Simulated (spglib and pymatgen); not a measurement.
```cif
data_MnPt
_chemical_formula_sum 'Mn1 Pt1'
_space_group_name_H-M_alt 'P4/mmm'
_space_group_IT_number 123
_space_group_name_Hall '-P 4 2'
_cell_length_a 2.95072
_cell_length_b 2.95072
_cell_length_c 3.45371
_cell_angle_alpha 90.000
_cell_angle_beta 90.000
_cell_angle_gamma 90.000
loop_
_atom_site_label
_atom_site_type_symbol
_atom_site_symmetry_multiplicity
_atom_site_Wyckoff_symbol
_atom_site_fract_x
_atom_site_fract_y
_atom_site_fract_z
_atom_site_occupancy
Mn1 Mn 1 a 0.00000 0.00000 0.00000 1
Pt1 Pt 1 d 0.50000 0.50000 0.50000 1
```

Problem. Compute the powder pattern for Cu Kα radiation (λ = 1.54184 Å).

Solution. Simulated powder pattern, Cu Kα, λ = 1.54184 Å (kinematic, ideal powder, no thermal factors, no anomalous dispersion; the 30 strongest lines at most, above 1 %, up to 2θ = 90°):

```
2θ (°)  I/Imax (%)    hkl
------  ----------  -----
25.80           24  (001)
30.29           32  (100)
40.20          100  (101)
43.37           40  (110)
51.15           16  (111)
53.03           11  (002)
62.30          9.3  (102)
63.00           13  (200)
69.25          7.0  (201)
70.83           19  (112)
71.49          6.4  (210)
77.42           29  (211)
84.08          1.1  (003)
86.83           11  (202)
```

Structure: Materials Project mp-1670, relaxed with DFT. Worked out with spglib and pymatgen to 0.01 Å.
